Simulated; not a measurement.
Ti2NOSe:
```xyz
5
Lattice="3.0925 0.0000 0.0000 -1.5462 2.6782 0.0000 0.0000 0.0000 36.0000" Properties=species:S:1:pos:R:3 pbc="T T F"
O      0.0000     0.0000    15.4869
Ti     0.0000     1.7855    16.3611
N      1.5462     0.8927    17.6102
Ti     0.0000     0.0000    18.7642
Se     0.0000     1.7855    20.5131
```
Free-standing layer in the xy plane with vacuum along z and no interaction between images.

Relaxed with r²SCAN+D4.

Task: All from r²SCAN+D4 in a plane-wave PAW code, unless another level is named. Give the electronic character.

Result: metallic, with and without spin–orbit coupling.

Task: Give the work function.

Result: 5.03 eV on the Se side (top), 5.54 eV on the O side (bottom), each from the vacuum level on that side.

Space group P3m1 (Janus MXene-type). The layer was typed in or built on a layer type; whether it exists free-standing was not checked. Symmetry was held in the r²SCAN+D4 relaxation; its stability against distortions is not shown here. The workflow began spin-polarised and lost its moments. The compound may be a true metal, but semilocal functionals without U, or a wrong spin order, can also close a gap. Spin–orbit coupling is left out wherever it is not named.

Potentials: the later of the program's two PAW sets.
